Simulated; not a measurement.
## Kick test of a cell of BaLiF3

The structure comes from a generated guess, relaxed at this level; another structure or a mixture of phases may lie lower.

Theory: DFT PBE, scalar-relativistic, plane waves, PAW. Settings: cutoff 420 eV, Γ-centred mesh 6×6×4 on the computed 5-atom cell, Gaussian smearing of 0.02 eV; no spin polarisation.

The cell below (5 atoms, space group P4/mmm (No. 123)) is relaxed within its symmetry.

```
Ba Li F
1.0
     3.68771    0.00000    0.00000
     0.00000    3.68771    0.00000
     0.00000    0.00000    7.58272
Ba Li F
1 1 3
Direct
  0.00000 0.00000 0.00000
  0.50000 0.50000 0.50000
  0.00000 0.00000 0.67813
  0.00000 0.00000 0.32187
  0.50000 0.50000 0.00000
```

For the test a repeat of it with 10 atoms (edges 3.69, 7.38, 7.58 Å) was strained at random (σ = 1.5 % a component), the atoms were moved at random (σ = 0.15 Å), and all was relaxed again on a coarse 4×2×2 mesh (in the run’s order of axes) with 0.10 eV smearing, with no symmetry imposed.


Q: What happens?

A: It doesn't return. The energy falls by 575 meV/atom on that mesh, the volume changes by -36.2 %, and the end has space group Pm-3m (No. 221) at a loose tolerance. Relaxed again on a 6×6×6 mesh with 0.02 eV smearing, the new structure lies 577 meV/atom below the first (mesh in the axes of the run's cell; the cell below is made exact in the group named). Space group Pm-3m (No. 221), cubic, a = 4.036 Å. Around Ba lie 12 F at 2.85 Å and 8 Li at 3.50 Å; Li has 6 F at 2.02 Å and 8 Ba at 3.50 Å; around F lie 2 Li at 2.02 Å, 4 Ba at 2.85 Å and 8 F at 2.85 Å.

```cif
data_structure
_symmetry_space_group_name_H-M 'Pm-3m'
_symmetry_Int_Tables_number 221
_cell_length_a 4.0357
_cell_length_b 4.0357
_cell_length_c 4.0357
_cell_angle_alpha 90.000
_cell_angle_beta 90.000
_cell_angle_gamma 90.000
_cell_volume 65.73
loop_
_atom_site_label
_atom_site_type_symbol
_atom_site_symmetry_multiplicity
_atom_site_Wyckoff_symbol
_atom_site_fract_x
_atom_site_fract_y
_atom_site_fract_z
_atom_site_occupancy
Ba1 Ba 1 a 0.00000 0.00000 0.00000 1
Li1 Li 1 b 0.50000 0.50000 0.50000 1
F1 F 3 c 0.00000 0.50000 0.50000 1
```

Wall times, where recorded: PBE single point (10 atoms), 6 s; PBE cell relaxation (3 runs, 5 to 10 atoms), 5.9 s to 5.1 min each. They ran on one thread of Arm Neoverse V2. Launch command: `dft run input.yaml --threads 1 --pin off --max-ram 2048MiB --backend cpu --events-out ev --progress --plain --runs-dir out`. This isn't a like-for-like benchmark. The hosts were shared, so the times are rough. The program was a development build.
